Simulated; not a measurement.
A starting guess for PI$_{2}$:

```
CELL_PARAMETERS angstrom
     -2.04331    -0.89790    -6.99874
     -1.00711    -6.97163     0.00000
     -4.46100     0.00000     0.00000
ATOMIC_POSITIONS crystal
  P  0.03720 0.86050 0.39300
  P  0.96280 0.13950 0.60700
  I  0.33755 0.77166 0.55761
  I  0.66245 0.22834 0.44239
  I  0.80576 0.69150 0.81761
  I  0.19424 0.30850 0.18239
```

What pressure and largest force component does the unnamed program at the r²SCAN+D4 level (PAW) find here?

0.6 GPa and 0.10 eV/Å.

Cell and atoms are relaxed under the start's symmetry. What changes?

The volume grows by 4.0 % and the energy changes by -2 meV/atom; space group P-1. Structure at the end of this first relaxation, on a coarse k-mesh:
```
CELL_PARAMETERS angstrom
     -2.05392    -0.91524    -7.06057
     -1.04240    -7.08705     0.00631
     -4.52294    -0.01363     0.01307
ATOMIC_POSITIONS crystal
  P  0.03683 0.86144 0.39726
  P  0.96317 0.13856 0.60274
  I  0.33634 0.77264 0.55890
  I  0.66366 0.22736 0.44110
  I  0.80576 0.69449 0.81508
  I  0.19424 0.30551 0.18492
```

The workflow started from an entry of the Crystallography Open Database (COD, 120 K). Its standing as an ambient phase is unchecked. Symmetry was held in the r²SCAN+D4 relaxation; whether a distortion lowers the energy is not shown. Scalar-relativistic: spin–orbit coupling is off unless named, which matters more the heavier the elements.

Potentials: the later of the program's two PAW sets.
